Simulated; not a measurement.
Ga (α-Ga), relaxed and computed with several functionals (plane waves, PAW). Much of their spread follows the volume that each gives.

```
functional  V (Å³/atom)  B₀ by P(V) fit (GPa)
----------  -----------  --------------------
r²SCAN            19.23                     ?
PBE               20.32                  48.1
LDA               18.37                  65.9
PBEsol            19.08                  59.8
```

Q: Fit a straight line to ln B₀ against ln V and predict the withheld value.

A: Least squares on the 3 shown rows: ln B₀ = -3.15 × ln V + (13.365), with a scatter of 1 %. For r²SCAN this gives 57.5. The run itself gave 62.3, outside the scatter: the line misses something about this case.

All cells were relaxed under the symmetry of their starts (and spin orders); stability against distortions was not tested throughout. Scalar-relativistic: spin–orbit coupling is off unless named, which matters more the heavier the elements.

Potentials: the earlier of the program's two PAW sets. The files were generated under PBE; for other functionals the program regenerates the frozen cores, and for LDA and PBEsol the local potential too.

The program is a plane-wave DFT code.
